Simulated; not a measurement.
Sr (fcc (Cu type), Fm-3m) at seven volumes, PBEsol (plane waves, PAW), scaled uniformly. One row is withheld.

```json
[
 {"V (Å³/atom)": "47.188", "P (GPa)": "1.41"},
 {"V (Å³/atom)": "48.744", "P (GPa)": "0.87"},
 {"V (Å³/atom)": "50.300", "P (GPa)": "0.41"},
 {"V (Å³/atom)": "51.855", "P (GPa)": "0.00"},
 {"V (Å³/atom)": "53.411", "P (GPa)": "-0.35"},
 {"V (Å³/atom)": "54.967", "P (GPa)": "-0.65"},
 {"V (Å³/atom)": "56.522", "P (GPa)": "?"}
]
```

Q: Fit the shown pressures and predict the withheld one.

A: Third-order Birch–Murnaghan: P = (3/2)B₀(x^(7/2) − x^(5/2))[1 + (3/4)(B′ − 4)(x − 1)] with x = (V₀/V)^(2/3). Least squares on the six rows gives V₀ = 51.864 Å³/atom, B₀ = 12.51 GPa, B′ = 3.74. At V = 56.522, x = 0.9443 and P = -0.92 GPa. The run itself gave -0.92 GPa.

Symmetry was held in the PBEsol relaxation.

Potentials: the earlier of the program's two PAW sets. The files were generated under PBE; for other functionals the program regenerates the frozen cores, and for LDA and PBEsol the local potential too.
